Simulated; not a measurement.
AuCu3-type ThPb3

The computed numbers are results of LDA, scalar-relativistic (no spin polarisation) in a plane-wave PAW code at 420 eV, 8×8×8 k-mesh, Gaussian smearing of 0.05 eV; PAW files: the program's generated set soft_2.

```yaml
crystal:
  lattice:
    - [4.79245, 0.00000, 0.00000]
    - [0.00000, 4.79245, 0.00000]
    - [0.00000, 0.00000, 4.79245]
  atoms:
    - { symbol: Th, position: [0.00000, 0.00000, 0.00000] }
    - { symbol: Pb, position: [0.00000, 0.50000, 0.50000] }
    - { symbol: Pb, position: [0.50000, 0.50000, 0.00000] }
    - { symbol: Pb, position: [0.50000, 0.00000, 0.50000] }
```

The start was a prototype's sites filled with these elements; the Crystallography Open Database holds the compound in this structure.

Cell and atoms are those of this level's equilibrium.

The cell has space group Pm-3m (read at 0.01 Å). In it the stress is 0.02, 0.02, 0.02, 0.00, 0.00, 0.00 GPa and the largest force component 0.000 eV/Å. Each change below starts from this cell, without further relaxation. Stress is in GPa, positive in compression, in the order xx, yy, zz, yz, xz, xy; energies are counted from the cell above and are free energies with the smearing's entropy, which match forces and stress in a metal.

Task: One atom was moved along a Cartesian axis, and these forces appeared. Which atom, and about how far?
```tsv
atom	Fx (eV/Å)	Fy	Fz
Th1	0.000	0.000	-0.483
Pb2	0.000	0.000	0.244
Pb3	0.000	0.000	-0.004
Pb4	0.000	0.000	0.244
```

Result: Atom 1 (Th) is moved by 0.08 Å along z; the energy changes by 19.3 meV per cell.

Task: What stress follows from an engineering strain of 3 % in zz, atoms carried along?

Result: -1.90, -1.90, -2.13, 0.00, 0.00, 0.00 GPa; the energy changes by 22.9 meV per cell.
The change of the stress over the strain gives a clamped-atom stiffness of about 72 GPa for this component, a secant value that lies under the elastic constant in tension and over it in compression, by several per cent for each per cent of strain.
In a harmonic crystal the energy would rise by V(½Cε² − σ₀ε), with σ₀ the stress of the unstrained cell, = 21.7 meV, close to the run's value; the rest has the sign of the anharmonic part, which a secant stiffness overstates.

No spin–orbit coupling, a notable omission for heavy elements. The relaxed cell is 4 % smaller in volume than the cell of this structure in the Crystallography Open Database (28.68 Å³/atom, 1983).

Cost: 3 timed runs behind this (LDA single point; inputs of 4 atoms) took 8.2 to 21 s of wall time each, on 4 threads (processor not recorded). Launch command: `dft run input.yaml --threads 4 --pin off --max-ram 4096MiB --backend cpu --events-out ev --progress --plain --runs-dir out`. The program was a development build.
